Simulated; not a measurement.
## AlInSb2: frozen normal mode

The calculation used an electronic-structure code, DFT r2SCAN, scalar-relativistic, plane waves, PAW. The runs took a 500 eV cutoff, a Γ-centred 6×6×4 mesh and Gaussian smearing (0.05 eV). No spin polarisation. Energies are free energies at this smearing, counted from the undisturbed cell; pressure is positive in compression.

The starting cell (as given, not relaxed at this level; it stands at -0.1 GPa, and it needn't be the usual structure):

```yaml
crystal:
  lattice:
    - [4.50617, 0.00000, 0.00000]
    - [0.00000, 4.50617, 0.00000]
    - [0.00000, 0.00000, 6.34882]
  atoms:
    - { symbol: Al, position: [0.00000, 0.00000, 0.00000] }
    - { symbol: In, position: [0.50000, 0.50000, 0.50000] }
    - { symbol: Sb, position: [0.00000, 0.50000, 0.23337] }
    - { symbol: Sb, position: [0.50000, 0.00000, 0.76663] }
```

A zone-centre mode of this cell is frozen in: each atom moves by x times its row below, so x is the largest displacement.
```
atom ux uy uz
 Al1   1.000  0.000  0.000
 In2  -0.714  0.000  0.000
 Sb3  -0.546  0.000  0.000
 Sb4   0.998  0.000  0.000
```

```
  x (Å)  ΔE (meV/cell)
-0.2000           57.2
-0.1000           13.6
 0.0000            0.0
 0.0250            0.8
 0.0500            3.4
 0.0750            7.6
 0.1250           21.5
 0.1500           31.3
 0.1750           43.1
```

Task: Predict the force along the mode (eV/Å) at each point.

Result:
| x (Å) | force along the mode (eV/Å) |
| --- | --- |
| -0.2000 | 0.61 |
| -0.1000 | 0.28 |
| 0.0000 | 0.00 |
| 0.0250 | -0.07 |
| 0.0500 | -0.13 |
| 0.0750 | -0.20 |
| 0.1250 | -0.35 |
| 0.1500 | -0.43 |
| 0.1750 | -0.52 |

Cost: 9 of the runs behind this (r2SCAN single point; inputs of 4 atoms) needed 13 to 35 s of wall time each (median 14 s), on 1 to 2 threads of AMD EPYC (Zen 3) or Intel Xeon Platinum 8488C (Sapphire Rapids). Launch command of the longest: `dft run input.yaml --threads 1 --pin off --max-ram 2560MiB --backend cpu --events-out ev --progress --plain --runs-dir out`. The hosts were shared, and the program was a development build.
